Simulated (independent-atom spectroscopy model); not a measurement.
## BiTeBr: neutron scattering length density

Material: BiTeBr, density 6.316 g/cm³ (from a DFT-relaxed cell). Calculated from tabulated bound coherent scattering lengths (real part) and cross sections, with absorption scaled as 1/v; nuclear scattering only.

Wavelength 2.5 Å.

- Scattering length density: 1.92 × 10⁻⁶ Å⁻²
- Critical q: 0.00982 Å⁻¹
- Absorption coefficient: 0.148 cm⁻¹
- Incoherent coefficient: 0.00181 cm⁻¹
- N × coherent cross section (no crystal structure): 0.175 cm⁻¹
- 1/e length, absorption and incoherent: 66.9 mm
- X-ray scattering length density at Cu Kα (rₑNΣf₁, Henke): 42.6 × 10⁻⁶ Å⁻²
